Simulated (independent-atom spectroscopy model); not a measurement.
# X-ray reflectivity of CoSi₂ / SiO₂

Simulated: specular X-ray reflectivity by Parratt recursion with Névot-Croce roughness and Henke factors; no beam divergence or background; θ is the grazing angle of incidence, not 2θ. Photon energy 10000 eV; layers from the top.

```
layer  density (g/cm³)  thickness (nm)  roughness of its top (nm)
CoSi₂             4.39            5.49                       0.83
 SiO₂              2.2       substrate                       0.58
```

(θ (°), log₁₀ R): (0.100, -0.02), (0.150, -0.04), (0.200, -0.47), (0.250, -0.80), (0.300, -1.09), (0.350, -1.37), (0.400, -1.66), (0.450, -1.97), (0.500, -2.31), (0.550, -2.71), (0.600, -3.19), (0.650, -3.79), (0.700, -4.29), (0.750, -4.12), (0.800, -3.92), (0.850, -3.84), (0.900, -3.85), (0.950, -3.92), (1.000, -4.05), (1.050, -4.23), (1.100, -4.47), (1.150, -4.78), (1.200, -5.19), (1.250, -5.76), (1.300, -6.74), (1.350, -6.61), (1.400, -6.09), (1.450, -5.89), (1.500, -5.83), (1.550, -5.86), (1.600, -5.95), (1.650, -6.08), (1.700, -6.27), (1.750, -6.50), (1.800, -6.76), (1.850, -7.04), (1.900, -7.29), (1.950, -7.47), (2.000, -7.55), (2.050, -7.59)

The reflectivity stays below one half from 0.2° on. Away from its ends the grid shows 2 minima deeper than 0.02 in log₁₀ R, and log₁₀ R is -7.6 at 2.05°.
